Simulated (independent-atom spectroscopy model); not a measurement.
k-ratios are calculated against notional pure-element standards by Monte Carlo with 8000 tracks; absorption is included, secondary fluorescence is not, and H to Be give no line.

Task: At 10 keV and take-off angle 40° a compound of density 4.552 g/cm³ gives the k-ratios Ga Lα 0.0925, I Lα 0.828. It holds only these elements. What is its simplest formula?

Result: The composition follows by iterating the matrix correction: GaI₃, with mass fractions Ga 15.5 %, I 84.5 %. The matrix corrections, mass fraction over k-ratio, are Ga 1.67, I 1.02; the escaping fractions of the generated X-rays are Ga 0.44, I 0.96.

Run: 0.33 s of CPU time on 1 thread of Intel(R) Xeon(R) Processor @ 2.60GHz (shared host), peak memory 0.87 GiB. The time includes the standards where they had not yet been cached.
